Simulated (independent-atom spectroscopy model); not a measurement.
## X-ray reflectivity of Fe / Si

Model calculation of the specular X-ray reflectivity by Parratt recursion with Névot-Croce roughness and Henke factors; no beam divergence or background; θ is the grazing angle of incidence, not 2θ. Photon energy 17479.3 eV; layers from the top.

```
layer  density (g/cm³)  thickness (nm)  roughness of its top (nm)
   Fe              7.5            19.1                       0.15
   Si             2.33       substrate                       0.78
```

(θ (°), log₁₀ R): (0.070, -0.01), (0.090, -0.02), (0.110, -0.02), (0.130, -0.03), (0.150, -0.05), (0.170, -0.10), (0.190, -0.43), (0.210, -1.62), (0.230, -1.00), (0.250, -1.24), (0.270, -2.12), (0.290, -2.04), (0.310, -1.71), (0.330, -1.84), (0.350, -2.39), (0.370, -2.86), (0.390, -2.38), (0.410, -2.28), (0.430, -2.49), (0.450, -3.00), (0.470, -3.14), (0.490, -2.81), (0.510, -2.76), (0.530, -2.95), (0.550, -3.34), (0.570, -3.43), (0.590, -3.21), (0.610, -3.15), (0.630, -3.31), (0.650, -3.59), (0.670, -3.68), (0.690, -3.55), (0.710, -3.50), (0.730, -3.60), (0.750, -3.80), (0.770, -3.90), (0.790, -3.83), (0.810, -3.80), (0.830, -3.86), (0.850, -4.00), (0.870, -4.09), (0.890, -4.08), (0.910, -4.06), (0.930, -4.10), (0.950, -4.19), (0.970, -4.27), (0.990, -4.29), (1.010, -4.28), (1.030, -4.31), (1.050, -4.37), (1.070, -4.44), (1.090, -4.47), (1.110, -4.48), (1.130, -4.51), (1.150, -4.55), (1.170, -4.60), (1.190, -4.64), (1.210, -4.66), (1.230, -4.69), (1.250, -4.72)

The reflectivity stays below one half from 0.19° on. Away from its ends the grid shows 8 minima deeper than 0.02 in log₁₀ R, and log₁₀ R is -4.7 at 1.25°.
